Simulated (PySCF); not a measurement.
A molecule has these computed properties:

| Quantity | Result |
|---|---|
| orbital gap (M06-2X/def2-TZVPD, PySCF; gas phase, geometry PBE0-D3(BJ)/def2-SVP) | 5.14 eV |
| highest occupied level (M06-2X/def2-TZVPD, PySCF; gas phase, geometry PBE0-D3(BJ)/def2-SVP) | -13.77 eV |
| mean static polarisability (PBE/def2-TZVPD, PySCF; gas phase, geometry PBE0-D3(BJ)/def2-SVP) | 108 bohr³ |
| mean static polarisability (M06-2X/def2-TZVPD, PySCF; gas phase, geometry PBE0-D3(BJ)/def2-SVP) | 104 bohr³ |
| highest occupied level (CAM-B3LYP/def2-TZVPD, PySCF; gas phase, geometry PBE0-D3(BJ)/def2-SVP) | -13.86 eV |
| mean static polarisability (CAM-B3LYP/def2-TZVPD, PySCF; gas phase, geometry PBE0-D3(BJ)/def2-SVP) | 105 bohr³ |
| orbital gap (PBE/def2-TZVPD, PySCF; gas phase, geometry PBE0-D3(BJ)/def2-SVP) | 1.61 eV |
| orbital gap (CAM-B3LYP/def2-TZVPD, PySCF; gas phase, geometry PBE0-D3(BJ)/def2-SVP) | 5.25 eV |
| highest occupied level (PBE/def2-TZVPD, PySCF; gas phase, geometry PBE0-D3(BJ)/def2-SVP) | -11.58 eV |

### Question
To which candidate do these values belong?
A. Sb2 (SMILES [Sb]#[Sb])
B. CH2I2 (SMILES ICI)
C. I2Sb+ (SMILES [I][Sb+][I])
D. HIPb (SMILES [I][PbH])

### Answer
C, I2Sb+ (SMILES [I][Sb+][I]). The others differ: Sb2 (SMILES [Sb]#[Sb]) has highest occupied level -5.79 eV (PBE/def2-TZVPD, PySCF; gas phase, geometry B3LYP-D3(BJ)/def2-TZVP) and highest occupied level -7.58 eV (CAM-B3LYP/def2-TZVPD, PySCF; gas phase, geometry B3LYP-D3(BJ)/def2-TZVP); CH2I2 (SMILES ICI) has highest occupied level -8.52 eV (M06-2X/def2-TZVPD, PySCF) and orbital gap 7.28 eV (M06-2X/def2-TZVPD, PySCF); HIPb (SMILES [I][PbH]) has highest occupied level -5.77 eV (PBE/def2-TZVPD, PySCF; gas phase, geometry B3LYP-D3(BJ)/def2-TZVP) and highest occupied level -7.79 eV (M06-2X/def2-TZVPD, PySCF; gas phase, geometry B3LYP-D3(BJ)/def2-TZVP).
